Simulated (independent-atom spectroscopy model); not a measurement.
Simulated characterisation of Ce₃Sn

Density 7.484 g/cm³ (from a cell in the Crystallography Open Database); formula mass 539 g/mol; mass fractions Ce 78.0 %, Sn 22.0 %.

**Electron mean free paths.** Computed with TPP-2M (inelastic) and free-atom Dirac partial waves (elastic, transport); the effective attenuation length for overlayers is L = λ(1 − 0.738 ω) with albedo ω = λ/(λ + λ_tr). The TPP-2M gap parameter is set to 0, which shortens the paths if the solid is an insulator. Both formulas are extrapolated above 2 keV.

TPP-2M valence count per formula unit: 31; free-electron plasmon energy 18.9 eV.

```
energy (eV)  inelastic λ (nm)  elastic (nm)  transport (nm)  albedo  attenuation length (nm)
        100             0.506         0.264            1.32   0.277                    0.402
        300             0.843         0.457            1.74   0.326                    0.640
        700              1.49         0.679            3.29   0.312                     1.15
       1200              2.23         0.895            5.86   0.276                     1.78
       4930              6.89          1.97            36.6   0.158                     6.09
       5610              7.67          2.13            44.2   0.148                     6.84
       8000              10.3          2.65            74.4   0.122                     9.40
      10000              12.5          3.05             103   0.108                     11.5
```

**Electron-excited X-ray lines.** Line intensities are computed for a thin foil, without absorption or detector efficiency. Only a fixed set of main lines is modelled (Kα, Kβ; from Sc Lℓ, Lη, Lα, Lβ1-4,6,15, Lγ1-3; from Gd Mα and Mβ, which are rough), and Siegbahn partners within 80 eV are merged at their weighted mean. Lines under 0.5 % are left out.

Conditions: 200 keV beam, spectrum up to 40 keV.

Peaks as energy (keV) (assignment, relative intensity): 3.045 (Sn Lℓ, 1.3), 3.443 (Sn Lα1,2, 34.6), 3.663 (Sn Lβ1, 14.6), 3.734 (Sn Lβ3,4, 6.1), 3.905 (Sn Lβ2,15, 4.1), 4.132 (Sn Lγ1, 1.8), 4.289 (Ce Lℓ, 3.9), 4.376 (Sn Lγ2,3, 1.2), 4.730 (Ce Lη, 1.2), 4.838 (Ce Lα1,2, 100.0), 5.263 (Ce Lβ1, 44.2), 5.276 (Ce Lβ4, 6.7), 5.363 (Ce Lβ3, 10.2), 5.434 (Ce Lβ6, 0.89), 5.613 (Ce Lβ2,15, 16.2), 6.054 (Ce Lγ1, 7.3), 6.335 (Ce Lγ2,3, 4.0), 25.044 (Sn Kα2, 3.5), 25.271 (Sn Kα1, 6.6), 28.471 (Sn Kβ1,3, 1.8), 34.279 (Ce Kα2, 6.2), 34.720 (Ce Kα1, 11.4), 39.170 (Ce Kβ3, 1.2), 39.258 (Ce Kβ1, 2.2).

**Photoelectron survey.** Peak areas are calculated for a homogeneous solid (computed cross sections, dipole angular factors, TPP-2M paths, tabulated binding energies of the elements, no chemical shifts). The TPP-2M gap parameter is set to 0, which shortens the paths if the solid is an insulator. Listed are full shells bound by more than 14 eV, with kinetic energy above 150 eV and area above 1 % of the strongest (a doublet is listed only if both partners pass the cuts on binding and kinetic energy, and then whole if its stronger partner passes 1 %); Auger lines and the 2s levels of N, O and F are left out, and shallow levels are bands in real solids.

Conditions: photon energy 1253.6 eV, 45° between source and analyser.

```
binding energy (eV)  assignment  relative intensity
               17.0    Ce 5p3/2                 2.9
               19.8    Ce 5p1/2                 1.4
               23.9    Sn 4d5/2                 4.0
               24.9    Sn 4d3/2                 2.7
               37.8       Ce 5s                 1.4
               83.6       Sn 4p                 5.3
              109.0       Ce 4d                47.5
              137.1       Sn 4s                 1.4
              206.5    Ce 4p3/2                16.4
              223.2    Ce 4p1/2                 7.6
              291.0       Ce 4s                 5.9
              484.9    Sn 3d5/2                27.0
              493.2    Sn 3d3/2                18.5
              714.6    Sn 3p3/2                10.8
              756.5    Sn 3p1/2                 4.9
              883.8    Ce 3d5/2               100.0
              884.7       Sn 3s                 2.6
              902.4    Ce 3d3/2                67.0
```
